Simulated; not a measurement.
Input and command of a plane-wave DFT calculation:

```yaml
crystal:
  lattice:
    - [0.0, 3.8387460014, 3.8387460014]
    - [3.8387460014, 0.0, 3.8387460014]
    - [3.8387460014, 3.8387460014, 0.0]
  atoms:
    - { symbol: Cd, position: [0.125, 0.125, 0.125] }
    - { symbol: Cd, position: [0.625, 0.125, 0.125] }
    - { symbol: Cd, position: [0.125, 0.125, 0.625] }
    - { symbol: Cd, position: [0.125, 0.625, 0.125] }
    - { symbol: Rh, position: [0.5, 0.5, 0.5] }
    - { symbol: Rh, position: [0.75, 0.75, 0.75] }
basis:
  ecutwfc: 420
kpoints:
  mp_grid: { grid: [6, 6, 6] }
hamiltonian:
  xc: pbe
scf:
  occupations: { method: gaussian, width: 0.1 }
output:
  forces: true
  stress: true
  eigenvalues: true
```

```bash
dft run input.yaml --threads 1 --pin off --max-ram 2560MiB --backend cpu --events-out ev --progress --plain --runs-dir out
```

Processor: Intel(R) Xeon(R) Platinum 8375C CPU @ 2.90GHz (Ice Lake), 1 thread, on a host shared with other jobs.

**Question.** Estimate time, memory and problem size.

**Answer.** About 5.4 s on 1 thread of Intel(R) Xeon(R) Platinum 8375C CPU @ 2.90GHz (Ice Lake), on a shared host, peak memory 0.47 GiB. It solves 69 bands at 16 k points (the mesh reduced by the symmetry that the task leaves, which can be less than the crystal's) with about 2229 plane waves, in 7 SCF iterations.
